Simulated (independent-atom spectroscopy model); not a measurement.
**X-ray reflectivity of GaP / Si**

Calculated: specular X-ray reflectivity by Parratt recursion with Névot-Croce roughness and Henke factors; no beam divergence or background; θ is the grazing angle of incidence, not 2θ. Photon energy 8047.8 eV; layers from the top.

| layer | density (g/cm³) | thickness (nm) | roughness of its top (nm) |
| --- | --- | --- | --- |
| GaP | 4.06 | 4.53 | 0.88 |
| Si | 2.33 | substrate | 0.25 |

| θ (°) | log₁₀ R |
| --- | --- |
| 0.1 | -0.01 |
| 0.15 | -0.02 |
| 0.2 | -0.04 |
| 0.25 | -0.60 |
| 0.3 | -1.00 |
| 0.35 | -1.27 |
| 0.4 | -1.50 |
| 0.45 | -1.72 |
| 0.5 | -1.92 |
| 0.55 | -2.13 |
| 0.6 | -2.34 |
| 0.65 | -2.56 |
| 0.7 | -2.80 |
| 0.75 | -3.05 |
| 0.8 | -3.33 |
| 0.85 | -3.66 |
| 0.9 | -4.05 |
| 0.95 | -4.53 |
| 1 | -5.11 |
| 1.05 | -5.22 |
| 1.1 | -4.90 |
| 1.15 | -4.69 |
| 1.2 | -4.57 |
| 1.25 | -4.52 |
| 1.3 | -4.51 |
| 1.35 | -4.53 |
| 1.4 | -4.59 |
| 1.45 | -4.66 |
| 1.5 | -4.76 |
| 1.55 | -4.88 |
| 1.6 | -5.01 |
| 1.65 | -5.16 |
| 1.7 | -5.31 |
| 1.75 | -5.47 |
| 1.8 | -5.62 |
| 1.85 | -5.74 |
| 1.9 | -5.83 |
| 1.95 | -5.89 |
| 2 | -5.91 |
| 2.05 | -5.93 |
| 2.1 | -5.94 |
| 2.15 | -5.96 |
| 2.2 | -5.98 |
| 2.25 | -6.01 |
| 2.3 | -6.05 |
| 2.35 | -6.09 |
| 2.4 | -6.14 |
| 2.45 | -6.20 |
| 2.5 | -6.25 |
| 2.55 | -6.31 |

The reflectivity stays below one half from 0.25° on. Away from its ends the grid shows 1 minimum deeper than 0.02 in log₁₀ R, and log₁₀ R is -6.3 at 2.55°.
